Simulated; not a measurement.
NiBr$_{2}$:
```
CELL_PARAMETERS angstrom
      1.84424     1.06477     7.11447
     -1.84424     1.06477     7.11447
      0.00000    -2.12954     7.11447
ATOMIC_POSITIONS crystal
  Ni 0.00000 0.00000 0.00000
  Br 0.26756 0.26756 0.26756
  Br 0.73244 0.73244 0.73244
```
Starting moments (μB, in the order of the atoms Ni Br Br): 1.3 0.3 0.3.

Relaxed with PBE.

Q: Which orbitals make up the states near the band edges at the PBE level (PAW)?

A: Top 1 eV of the valence band: Ni 3d 67 %, Br 4p 32 %. Bottom 1 eV of the conduction band: Ni 3d 66 %, Br 4p 32 %. Projections are on Löwdin-orthogonalised atomic valence shells; empty p or d shells of many metals are not among them.

Q: Tabulate the density of states.

A: States/eV per cell of 3 atoms, in 0.25 eV bins, energy from the valence-band maximum.

```tsv
E (eV)	total	Br 4p	Ni 3d	Ni 4s
-7.86	0.00	0.00	0.00	0.00
-7.61	0.00	0.00	0.00	0.00
-7.36	0.00	0.00	0.00	0.00
-7.11	0.00	0.00	0.00	0.00
-6.86	0.00	0.00	0.00	0.00
-6.61	0.00	0.00	0.00	0.00
-6.36	0.00	0.00	0.00	0.00
-6.11	0.00	0.00	0.00	0.00
-5.86	0.00	0.00	0.00	0.00
-5.61	0.00	0.00	0.00	0.00
-5.36	0.22	0.16	0.02	0.04
-5.11	1.22	0.88	0.08	0.23
-4.86	2.15	1.55	0.12	0.41
-4.61	2.65	1.92	0.16	0.42
-4.36	4.49	3.54	0.53	0.24
-4.11	3.10	2.50	0.52	0.02
-3.86	3.50	1.91	1.52	0.03
-3.61	3.24	1.65	1.54	0.01
-3.36	3.85	2.35	1.40	0.03
-3.11	2.18	1.65	0.46	0.03
-2.86	3.41	2.61	0.71	0.02
-2.61	6.67	4.83	1.71	0.03
-2.36	3.80	2.76	0.96	0.01
-2.11	2.76	1.87	0.83	0.01
-1.86	4.34	1.62	2.63	0.03
-1.61	6.03	1.88	4.07	0.03
-1.36	5.00	1.88	3.08	0.01
-1.11	1.39	0.82	0.56	0.00
-0.86	5.89	0.54	5.25	0.04
-0.61	9.69	2.98	6.60	0.02
-0.36	3.32	2.17	1.13	0.00
-0.11	1.09	0.75	0.34	0.00
0.14	0.00	0.00	0.00	0.00
0.39	0.00	0.00	0.00	0.00
0.64	0.00	0.00	0.00	0.00
0.89	2.69	0.75	1.87	0.00
1.14	4.72	1.56	3.08	0.00
1.39	0.58	0.23	0.35	0.00
1.64	0.00	0.00	0.00	0.00
1.89	0.00	0.00	0.00	0.00
2.14	0.00	0.00	0.00	0.00
2.39	0.00	0.00	0.00	0.00
2.64	0.00	0.00	0.00	0.00
2.89	0.00	0.00	0.00	0.00
3.14	0.00	0.00	0.00	0.00
3.39	0.00	0.00	0.00	0.00
3.64	0.00	0.00	0.00	0.00
3.89	0.02	0.00	0.00	0.01
4.14	0.12	0.02	0.00	0.07
4.39	0.46	0.09	0.00	0.24
4.64	0.92	0.18	0.00	0.48
4.89	1.29	0.26	0.01	0.66
5.14	1.89	0.40	0.01	0.98
5.39	2.10	0.46	0.01	1.08
5.64	1.32	0.26	0.00	0.60
```

Space group R-3m. The workflow started from an entry of the Crystallography Open Database (COD). Whether it is the stable phase at ambient conditions was not checked. Symmetry was held in the PBE relaxation; whether a distortion lowers the energy is not shown. The final state is ferromagnetic, chosen from 4 collinear starts compared on coarse meshes (ties went to the first, and starts can fall back to one state), not a proven ground state. The volume lies over 15 % above that of the usual cell of this phase: another minimum, or an error of the functional. No Hubbard U is applied. A crystal of weakly bound layers computed without a dispersion correction: the cell and the soft elastic constants depend strongly on that. Spin–orbit coupling is left out wherever it is not named.

Potentials: the later of the program's two PAW sets.
